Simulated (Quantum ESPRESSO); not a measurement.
K3ScF6, space group Fm-3m (No. 225):

```
K3ScF6
1.0
    0.00000     4.47663     4.47663
    4.47663     0.00000     4.47663
    4.47663     4.47663     0.00000
K Sc F
3 1 6
Direct
  0.75000   0.75000   0.75000
  0.25000   0.25000   0.25000
  0.50000   0.50000   0.50000
  0.00000   0.00000   0.00000
  0.77543   0.22457   0.22457
  0.22457   0.77543   0.77543
  0.22457   0.77543   0.22457
  0.77543   0.22457   0.77543
  0.22457   0.22457   0.77543
  0.77543   0.77543   0.22457
```
The geometry is a computed Materials Project entry, not a measured one. It is K3ScF6 in Fm-3m; whether this form has been observed was not checked. Stability against distortions was not tested. The run has no spin polarisation.

| site | Wyckoff letter | site symmetry |
|---|---|---|
| K1 | c | -43m |
| K2 | b | m-3m |
| Sc | a | m-3m |
| F | e | 4mm |

Cores are frozen. Against all-electron runs on small test molecules, this scheme's |Vzz| missed by −6 to +4 % (−29 % in KF) on F.

Question: Where does symmetry force the field gradient to vanish or to be axial, and what does a PBE PAW density (pw.x of a modified build of Quantum ESPRESSO, JTH datasets) with the all-electron reconstruction of Petrilli and co-workers give?

Answer: 
```json
[
 {"site": "K1", "by symmetry": "vanishes (cubic site)", "Vzz (a.u.)": "0", "η_Q": "–"},
 {"site": "K2", "by symmetry": "vanishes (cubic site)", "Vzz (a.u.)": "0", "η_Q": "–"},
 {"site": "Sc", "by symmetry": "vanishes (cubic site)", "Vzz (a.u.)": "0", "η_Q": "–"},
 {"site": "F", "by symmetry": "axial, η = 0 (an axis of order 3 or more)", "Vzz (a.u.)": "0.086", "η_Q": "0.00"}
]
```
